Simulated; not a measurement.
# Is this BaSr stable against decomposition?

Computed with DFT PBE, scalar-relativistic, plane waves, PAW. Settings: cutoff 420 eV, Γ-centred meshes spaced at most about 0.3 Å⁻¹, and about 0.25 Å⁻¹ or finer for metals (2π included), Gaussian smearing. No spin polarisation.

Formation energies are uncorrected and refer to the elements' standard structures at the same level.

All energies are static (0 K, no zero-point motion). The k mesh leaves some 4 meV/atom of noise in the energy of each metallic cell.

The competitors are the elements and 4 reference phases of this chemical system (from databases or known types: Ba3Sr, BaSr, BaSr3, BaSr4), relaxed at the same level; other known phases may be missing.

The candidate was reached from: PrCd type (Pm-3m).

```cif
data_structure
_symmetry_space_group_name_H-M 'P 1'
_symmetry_Int_Tables_number 1
_cell_length_a 4.8995
_cell_length_b 4.8995
_cell_length_c 4.8995
_cell_angle_alpha 90.000
_cell_angle_beta 90.000
_cell_angle_gamma 90.000
_cell_volume 117.61
loop_
_atom_site_label
_atom_site_type_symbol
_atom_site_fract_x
_atom_site_fract_y
_atom_site_fract_z
_atom_site_occupancy
Ba1 Ba 0.50000 0.50000 0.50000 1
Sr1 Sr 0.00000 0.00000 0.00000 1
```

**Question.** Where does it stand against these competitors?

**Answer.** Too close to call. Its formation energy is 0.005 eV/atom. The lowest competing mixture at this composition is this:

```json
{"phase": "Ba", "space group": "-", "source": "element", "share of atoms": "0.5000", "ΔE_f (eV/atom)": "-0.0014"}
{"phase": "Sr", "space group": "-", "source": "element", "share of atoms": "0.5000", "ΔE_f (eV/atom)": "0.000"}
```

The lowest database cell of Ba (-0.0014) lies slightly below the reference, hence the non-zero entry.

The mixture lies at -0.001 eV/atom, and the candidate lies level with it within the noise. The candidate matches no cell in the subsets of the Crystallography Open Database and the Materials Project at hand. Checks: phonons real on a 2×2×2 q mesh, imaginary between its points (to 8i cm⁻¹, which can come from the interpolation). It has the caesium chloride type.
